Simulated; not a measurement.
The relaxed structure here is a generated cell of Pt: the first start was made by placing the elements on the sites of a structure type, and the end was not matched to a known phase here, so it may be hypothetical. Known forms of Pt include space group No. 225.

The end point of a relaxation of Pt. All values below come from PBEsol (plane waves to 420 eV, PAW, scalar-relativistic).

```xyz
3
Lattice="4.4702 0.0000 0.0000 -2.2351 3.8713 0.0000 0.0000 0.0000 2.6679" Properties=species:S:1:pos:R:3 pbc="T T T"
Pt     0.0000     0.0000     0.0000
Pt     0.0000     2.5809     1.3340
Pt     2.2351     1.2904     1.3340
```

Problem. Find the space group and the Wyckoff positions (tolerance 0.01 Å).

Solution. Space group P6/mmm (No. 191); a = b = 4.4702 Å, c = 2.6679 Å, α = β = 90.00°, γ = 120.00°

```csv
atom,site,symmetry,x,y,z
Pt,1a,6/mmm,0.0000,0.0000,0.0000
Pt,2d,-6m2,0.3333,0.6667,0.5000
```

Problem. Give the shortest distances between elements (the closest pairs, up to four, under 3.6 Å).

Solution. Pt–Pt 2.58 Å.

```json
{
  "volume_per_atom": "15.39 Å³",
  "band_gap": "no gap (metallic)",
  "Density of states at the Fermi level": "about 2.1 states/eV/atom (0.05 eV Fermi–Dirac broadening, 12×12×17 k-mesh)"
}
```

No spin polarisation in the result.

The run could not lower the symmetry of its start; a shaken copy of this end point relaxes with PBEsol to I4/mmm (No. 139), 0.15 eV/atom lower.
